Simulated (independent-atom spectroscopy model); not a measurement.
**GdNbO₄: microprobe k-ratios**

Material: GdNbO₄, density 6.784 g/cm³ (from a DFT-relaxed cell). Simulated microprobe data: single-scattering Monte Carlo (8000 tracks, Dirac elastic cross sections, Joy-Luo stopping), k-ratios against notional pure-element standards, absorption on the way out, no fluorescence or Coster-Kronig feeding. H to Be give no line. Absorption of lines under 1 keV comes from tables that are poor there, so their k-ratios are uncertain by tens of per cent; lines near an edge of the matrix are ill-defined too.

Beam 15 keV at normal incidence, take-off angle 40°.

```
 line  mass share (%)  k-ratio  k / mass fraction  escaping fraction  mean depth (nm)
Gd Lα            50.1    0.429               0.86               0.96              190
Nb Lα            29.6    0.229               0.77               0.66              250
 O Kα            20.4   0.0819               0.40               0.21              280
```

Run: 0.72 s of CPU time on 1 thread of Intel(R) Xeon(R) Processor @ 2.60GHz (shared host), peak memory 0.87 GiB. The time includes the standards where they had not yet been cached.
